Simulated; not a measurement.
Consider the following.

BW₂:
```
BW2
1.0
    3.45829     0.00000     0.00000
    0.00000     3.45829     0.00000
    0.00000     0.00000     6.36330
W B
4 2
Direct
  0.00000   0.00000   0.00000
  0.50000   0.50000   0.00000
  0.50000   0.00000   0.35982
  0.00000   0.50000   0.64018
  0.50000   0.00000   0.72167
  0.00000   0.50000   0.27833
```

This is the PBEsol-relaxed structure.

Question: All from DFT-PBEsol with PAW potentials, unless another level is named. Predict the electronic character.

Answer: metallic (no gap).

Question: What about the formation energy from the elements (no fitted shifts)?

Answer: 222 meV/atom.

Question: Predict the density of states at the Fermi level.

Answer: 0.51 states/eV per atom (mean over ±0.08 eV).

Question: Predict the gap with spin–orbit coupling.

Answer: none (metallic).

Space group P4/nmm. The cell is a constructed one: a structure type filled with these elements; neither database checked (COD, Materials Project) lists it. COD files the formula under space group No. 140. Its standing as an ambient phase is unchecked. The cell was relaxed with PBEsol under the symmetry of its start; whether a distortion lowers the energy is not shown. No spin polarisation was allowed. The references are the lowest solids computed at this level, not always the standard phases. Scalar-relativistic: spin–orbit coupling is off unless named, which matters more the heavier the elements.

Potentials: the earlier of the program's two PAW sets. The files were generated under PBE; for other functionals the program regenerates the frozen cores, and for LDA and PBEsol the local potential too.
